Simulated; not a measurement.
GaN (rock salt), relaxed with HSE06 (plane waves, PAW): a = b = c = 4.209 Å, α = β = γ = 90.00°.

gap (eV): 1.94
B₀ by P(V) fit (GPa): 250

Task: The same phase is relaxed and computed with PBE in the same code. What are the cell and these values now?

Result: a = b = c = 4.2681 Å, α = β = γ = 90.00°.

gap (eV): 0.41
B₀ by P(V) fit (GPa): 209

Not the usual ambient phase: GaN, rock salt. All cells were relaxed under the symmetry of their starts (and spin orders); stability against distortions was not tested throughout. Spin–orbit coupling is left out wherever it is not named.

Potentials: the later of the program's two PAW sets.

The program is a plane-wave DFT code.
